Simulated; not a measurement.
How the vibrations of TlSn change with volume

All numbers below come from DFT LDA, scalar-relativistic, plane waves, PAW. Plane waves to 420 eV; Γ-centred k mesh 12×12×10; Fermi-Dirac smearing of 0.15 eV. No spin polarisation. Phonons by linear response, acoustic sum rule imposed.

Equilibrium structure at this level:
```yaml
crystal:
  lattice:
    - [3.26765, 0.00000, 0.00000]
    - [0.00000, 3.26765, 0.00000]
    - [0.00000, 0.00000, 4.98746]
  atoms:
    - { symbol: Tl, position: [0.00000, 0.00000, 0.00000] }
    - { symbol: Sn, position: [0.50000, 0.50000, 0.50000] }
```

In a metal, frequencies depend on the k mesh and the smearing, soft modes most. Spin–orbit coupling is left out, which can shift energies with elements as heavy as these.

Cells at 0.98 and 1.02 times the equilibrium volume were relaxed in shape and atoms as far as symmetry leaves them free; γ = −d ln ν / d ln V, modes matched by rank.

(1) Give the optical frequencies at Γ (cm⁻¹) at the three volumes and the mode Grüneisen parameters.

(2) What pressures hold the two strained cells, and what bulk modulus follows?

Results:

(1)
```
0.98 V   V  1.02 V     γ  degeneracy
    46  44      43  2.00           2
    95  90      85  2.97           1
```

(2) 1.07 GPa at 0.98 V and -0.94 GPa at 1.02 V, so B = −dP/d ln V ≈ 50 GPa.

Wall time of the runs, where recorded: LDA fixed-volume relaxation (2 runs, 2 atoms), 37 to 38 s each; LDA cell relaxation (2 atoms), 46 s; LDA phonon run (3 runs), 1.9 to 2 min each. They ran on one thread of Arm Neoverse V1. This isn't a like-for-like benchmark. The hosts were shared, and the program was a development build.
